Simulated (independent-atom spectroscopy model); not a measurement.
# La₄Ge₇: electron backscattering and penetration

Material: La₄Ge₇, density 6.508 g/cm³ (from a DFT-relaxed cell). Monte Carlo simulation with 6000 electron tracks, free-atom Dirac elastic cross sections and the Joy-Luo stopping power; no straggling, secondaries or channelling.

Input settings:

```yaml
task: "sem"
elements: ["La", "Ge"]
counts: [4, 7]
density: 6.508   # g/cm^3
beam_energy: [5, 7, 15]   # keV
tilt: 30   # deg
```

Beam tilt 30° from the normal.

| beam (keV) | backscatter coefficient | mean exit energy / beam energy | depth holding 99 % of tracks (nm) | median deposition depth (nm) | radius holding 90 % of exits (nm) |
| --- | --- | --- | --- | --- | --- |
| 5 | 0.42 | 0.73 | 160 | 46 | 90 |
| 7 | 0.42 | 0.73 | 270 | 77 | 150 |
| 15 | 0.42 | 0.74 | 900 | 260 | 500 |

Run: 1.1 s of CPU time on 1 thread of Intel(R) Xeon(R) Processor @ 2.60GHz (shared host), peak memory 0.87 GiB.
